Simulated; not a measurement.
How far is this BiTe3 from the hull?

These are results of DFT PBE, scalar-relativistic, plane waves, PAW, not measurements. All cells share a 420 eV cutoff and Γ-centred k meshes spaced at most about 0.3 Å⁻¹ (about 0.25 or finer for metals, 2π included). No spin polarisation.

Formation energies are uncorrected and refer to the elements' standard structures at the same level.

All energies are static (0 K, no zero-point motion). No dispersion correction is applied, so the spacing and binding between layers, chains or molecules are poorly described (BiTe3 P4/mmm, Bi2Te3 R-3m). These runs have no spin–orbit coupling, which can matter for Bi and Te. In BiTe3 P4/mmm an odd number of electrons in the primitive cell allows no gap without spin; a larger cell or a magnetic state could open one. The reference form of Te is held partly by dispersion forces, which this level lacks.

The competitors are the elements and 6 reference phases of this chemical system (from databases or known types: Bi2Te, Bi2Te3, Bi4Te3, Bi8Te9, BiTe, BiTe3), relaxed at the same level; other known phases may be missing.

The candidate was reached from: CdAu3 type (P4/mmm).

```xyz
4
Lattice="4.3290 0.0000 0.0000 0.0000 4.3290 0.0000 0.0000 0.0000 7.8420" Properties=species:S:1:pos:R:3 pbc="T T T"
Bi    0.0000    0.0000    0.0000
Te    0.0000    2.1645    3.9210
Te    2.1645    0.0000    3.9210
Te    2.1645    2.1645    0.0000
```

Q: Is it stable, and against what?

A: Not stable. Its formation energy is 0.182 eV/atom. The lowest competing mixture at this composition is this:

```csv
phase,space group,source,share of atoms,ΔE_f (eV/atom)
Te,-,element,0.3750,0.000
Bi2Te3,R-3m (No. 166),COD,0.6250,-0.241
```

The mixture lies at -0.151 eV/atom, and the candidate lies 0.33 eV/atom above it. The candidate matches no cell in the subsets of the Crystallography Open Database and the Materials Project at hand. A phase this far over the hull is unlikely to be made.
